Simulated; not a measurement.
Two-dimensional PtAs₂, first-principles data

PtAs$_{2}$:
```
PtAs2
1.0
    6.15808     0.00000     0.00000
    0.00000     6.15808     0.00000
    0.00000     0.00000    26.00000
Pt As
2 4
Direct
  0.00000   0.00000   0.50000
  0.50000   0.50000   0.50000
  0.13329   0.63329   0.50000
  0.86671   0.36671   0.50000
  0.63329   0.86671   0.50000
  0.36671   0.13329   0.50000
```
The layer is periodic in x and y and isolated along z.

Method: PBE (plane waves, PAW). Lattice and atoms are relaxed at this level; other levels are named.

### Structure

- In-plane lattice = a = 6.158 Å
- Distance between the outermost nuclei = 0.00 Å

### Electronic structure

- Electronic character = borderline between semimetal and narrow-gap semiconductor (without spin–orbit coupling, the 10 × 10 k-mesh alone shows a gap of 0.08 eV)
- Work function = 5.28 eV
- Gap with spin–orbit coupling = about 0.02 eV on the mesh and path

### Phonons

Highest zone-centre frequency: 301 cm⁻¹
Dynamical stability at Γ: no clearly imaginary mode

Space group P4/mbm (planar pentagonal (Cairo)-type). The layer was typed in or built on a layer type; whether it exists free-standing was not checked. It is flat by the symmetry kept. The PBE relaxation kept the symmetry of its start. The run is not spin-polarised. Whether so small a gap is open or closed is within the error of a semilocal functional. The layer was treated as a metal, so phonon frequencies hold no LO–TO term and depend on the k-mesh and smearing (Fermi–Dirac, 0.1 eV here). Scalar-relativistic: spin–orbit coupling is off unless named, which matters more the heavier the elements.

Potentials: the later of the program's two PAW sets.
